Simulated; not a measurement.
## PaCu in the CsCl-type structure

The computed numbers are results of PBE+U (U_eff = 3 eV on Pa 5f), scalar-relativistic (collinear spin) in a plane-wave PAW code at 420 eV, Γ-centred 6×6×6 mesh, 0.05 eV Gaussian smearing; PAW files: the program's generated set soft_2.

```
Pa Cu
1.0
     3.54495    0.00000    0.00000
     0.00000    3.54495    0.00000
     0.00000    0.00000    3.54495
Pa Cu
1 1
Direct
  0.00000 0.00000 0.00000
  0.50000 0.50000 0.50000
```

The cell came from substitution into a structure type; no database entry of this phase was matched, which doesn't show that none exists.

Starting moments: Pa 1.1 μB on each such atom, all parallel.

Two runs on this cell, alike but for how the open shells were started and searched, both converged. The ends of their outputs, energies left out:

Run A:

```
Magnetization: 1.6607 μB (16.8304 up, 15.1696 down)
Absolute magnetization: 1.6730 μB (∫|ρ↑−ρ↓|, with the PAW one-centre terms)
Per-site moments (μB) at R_I (Å): [(1.17998, 1.26638), (0.08130, 1.26638)]
Entropy (-TS):   -0.001604 eV (-0.802 meV/atom)
Fermi energy:    15.731213 eV
--- Stress (GPa, compression-positive) ---
        0.366494      -0.353424       0.353424
       -0.353424       0.366494       0.353424
        0.353424       0.353424       0.366494
  P = ⅓ Tr σ = 0.3665 GPa (3.665 kbar)
--- Löwdin populations: 2 sites ---
  site symbol       q [e]    m [muB]
     0     Pa     13.5258     1.6236
     1     Cu     18.3847     0.0375
--- Occupation matrices: 1 shell (run DFT+U table (all-electron-ortho-atomic); ε = 3.65e-3) ---
  Pa0 f_5F up     Tr n = 1.1879  λ = 0.027 0.035 0.035 0.042 0.046 0.046 0.958  [xyz 0.99 (A2u 0.99) A2u(0.99) | 2× z3 0.32 (T1u 0.96) T1u(0.96) | z(x2-y2) 0.33 (T2u 1.00) T2u(1.00) | 2× z(x2-y2) 0.32 (T2u 0.96) T2u(0.96) | z3 0.33 (T1u 0.99) T1u(0.99)]
  Pa0 f_5F dn     Tr n = 0.1832  λ = 0.016 0.019 0.019 0.024 0.034 0.035 0.035  [3× z3 0.33 (T1u 1.00) T1u(1.00) | xyz 1.00 (A2u 1.00) A2u(1.00) | 3× z(x2-y2) 0.33 (T2u 1.00) T2u(1.00)]
```

Run B:

```
Magnetization: 0.4044 μB (16.2022 up, 15.7978 down)
Absolute magnetization: 0.4232 μB (∫|ρ↑−ρ↓|, with the PAW one-centre terms)
Per-site moments (μB) at R_I (Å): [(0.30874, 1.26638), (-0.00235, 1.26638)]
Entropy (-TS):   -0.004210 eV (-2.105 meV/atom)
Fermi energy:    15.752842 eV
--- Stress (GPa, compression-positive) ---
       -7.855347       0.000000       0.000000
        0.000000      -7.855347       0.000000
        0.000000       0.000000      -7.855347
  P = ⅓ Tr σ = -7.8553 GPa (-78.553 kbar)
--- Löwdin populations: 2 sites ---
  site symbol       q [e]    m [muB]
     0     Pa     13.5817     0.4157
     1     Cu     18.3361    -0.0105
--- Occupation matrices: 1 shell (run DFT+U table (all-electron-ortho-atomic); ε = 1.31e-3) ---
  Pa0 f_5F up     Tr n = 0.7172  λ = 0.060 0.104 0.104 0.104 0.115 0.115 0.115  [xyz 1.00 (A2u 1.00) A2u(1.00) | 3× z(x2-y2) 0.33 (T2u 1.00) T2u(1.00) | 3× z3 0.33 (T1u 1.00) T1u(1.00)]
  Pa0 f_5F dn     Tr n = 0.4255  λ = 0.043 0.043 0.043 0.057 0.079 0.079 0.079  [3× z3 0.33 (T1u 1.00) T1u(1.00) | xyz 1.00 (A2u 1.00) A2u(1.00) | 3× z(x2-y2) 0.33 (T2u 1.00) T2u(1.00)]
```

(1) Which run ended in a state above the other, and by how much?

(2) How was each started, and what does that suggest?

Answers:

(1) Run B, by 283 meV/atom. The Hubbard penalty (U/2) Σ λ(1 − λ), summed over the shells' natural occupations, is 1.56 eV in it and 0.66 eV in the other, beside a total difference of 0.57 eV a cell: fractional occupations explain most of it. In the program's symmetry labels (of the site's group or the nearest higher one, in the neighbours' frame), the partly filled channel of Pa holds 0.3 in T1u, 0.3 in T2u in the higher state and 1.0 in T1u in the lower.

(2) The higher one: from atoms, symmetry kept, no search for lower states. The lower one: carried from the relaxation. That state was reached by 4 of 6 converged starts: carried from the relaxation; from atoms, default search; typed occupation matrices (random orbitals), symmetry off; from atoms, wider search. Convergence alone doesn't show that the lowest state was found, so several starts are run and the lowest energy is kept. Here keeping the full symmetry without a search trapped the shell.

λ are the eigenvalues of the shell's occupation matrix; the brackets give the leading real orbital and the representation of each set, with weights.

Spin–orbit coupling, which matters for such heavy elements, is left out. The order of the orbitals lowers the symmetry, along an axis that is one of several equivalent ones. Site moments are of spin, integrated over atomic spheres. A U this large suits insulating oxides and halides; in metallic or weakly ionic compounds it tends to overlocalise the f shell and to swell the cell, often by several per cent. Moments, order and f weight that it makes in a metal aren't predictions. The k-mesh is coarse, so small energy differences aren't converged.

The cell was relaxed in the lower state; the higher one stands under stress here and would win part of the difference back by relaxing.

Run times: 7 of the runs behind this (inputs of 2 atoms) took 6.6 s to 2.7 min of wall time each (median 50 s), on 2 threads (processor not recorded). The program was a development build.
